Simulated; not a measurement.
hypothetical WSe$_{2}$ (rutile)

```yaml
crystal:
  lattice:
    - [6.14462, 0.00000, 0.00000]
    - [0.00000, 6.14462, 0.00000]
    - [0.00000, 0.00000, 3.40221]
  atoms:
    - { symbol: W, position: [0.50000, 0.50000, 0.50000] }
    - { symbol: W, position: [0.00000, 0.00000, 0.00000] }
    - { symbol: Se, position: [0.78735, 0.78735, 0.50000] }
    - { symbol: Se, position: [0.28735, 0.71265, 0.00000] }
    - { symbol: Se, position: [0.71265, 0.28735, 0.00000] }
    - { symbol: Se, position: [0.21265, 0.21265, 0.50000] }
```

Scan: atom 1 (W, nearest neighbour Se at 2.497 Å; its periodic images, 3.4 Å or more away, move with it) is displaced towards the nearest neighbour, direction (0.707, 0.707, 0.000) in Cartesian axes, by s. The other atoms stay.

Computed with r2SCAN (plane waves to 500 eV, PAW, scalar-relativistic). k mesh 6×6×11 (Γ-centred), Fermi-Dirac smearing 0.05 eV. E stands for the smeared free energy. Left out: 4 of 11 points, with atoms too close for the PAW data. With partly filled bands, energies and forces of such displacements shift with the k mesh and the smearing. Spin-orbit coupling is left out, though W is heavy. WSe2 is run without spin polarisation. WSe2 was placed on the rutile prototype; in this space group it isn't among the measured cells at hand, so it is a hypothetical phase, unless it forms under other conditions; the measured ambient cells at hand have space group No. 194. WSe2 was relaxed with its symmetry unable to fall. ΔE is measured from the undisplaced structure.

Successive frames, forces in eV/Å:

```json
[
 {"frame": "s = -0.100 Å", "ΔE (eV/cell)": "0.031", "F on W1": "(0.473, 0.473, 0.000)", "F on W2": "(-0.378, -0.378, 0.000)", "F on Se3": "(0.042, 0.042, 0.000)", "F on Se4": "(0.108, -0.011, 0.000)", "F on Se5": "(-0.011, 0.108, 0.000)", "F on Se6": "(-0.234, -0.234, 0.000)"},
 {"frame": "s = 0.000 Å", "ΔE (eV/cell)": "0.000", "F on W1": "(0.000, 0.000, 0.000)", "F on W2": "(0.000, 0.000, 0.000)", "F on Se3": "(0.022, 0.022, 0.000)", "F on Se4": "(0.022, -0.022, 0.000)", "F on Se5": "(-0.022, 0.022, 0.000)", "F on Se6": "(-0.022, -0.022, 0.000)"},
 {"frame": "s = 0.100 Å", "ΔE (eV/cell)": "0.031", "F on W1": "(-0.473, -0.473, 0.000)", "F on W2": "(0.378, 0.378, 0.000)", "F on Se3": "(0.234, 0.234, 0.000)", "F on Se4": "(0.011, -0.108, 0.000)", "F on Se5": "(-0.108, 0.011, 0.000)", "F on Se6": "(-0.042, -0.042, 0.000)"}
]
```

Task: What are the energy and the forces in the next frame, s = 0.200 Å?

Result: ΔE (eV/cell) = 0.152.

```
atom      Fx      Fy     Fz
----  ------  ------  -----
W1    -1.331  -1.331  0.000
W2     0.737   0.737  0.000
Se3    0.860   0.860  0.000
Se4    0.098  -0.213  0.000
Se5   -0.213   0.098  0.000
Se6   -0.151  -0.151  0.000
```

(A displaced cell: forces are minus the slopes of the energy, force constants its curvatures, and phonons follow from these.)
